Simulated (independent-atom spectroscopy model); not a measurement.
## Al₃Pt₂: electron backscattering and penetration

Material: Al₃Pt₂, density 9.835 g/cm³ (from a DFT-relaxed cell). Monte Carlo simulation with 6000 electron tracks, free-atom Dirac elastic cross sections and the Joy-Luo stopping power; no straggling, secondaries or channelling.

Beam tilt 0° from the normal.

| beam (keV) | backscatter coefficient | mean exit energy / beam energy | depth holding 99 % of tracks (nm) | median deposition depth (nm) | radius holding 90 % of exits (nm) |
| --- | --- | --- | --- | --- | --- |
| 5 | 0.41 | 0.74 | 130 | 36 | 58 |
| 10 | 0.41 | 0.75 | 350 | 99 | 170 |
| 25 | 0.42 | 0.76 | 1400 | 410 | 740 |

Run: 1.2 s of CPU time on 1 thread of Intel(R) Xeon(R) Processor @ 2.60GHz (shared host), peak memory 0.87 GiB.
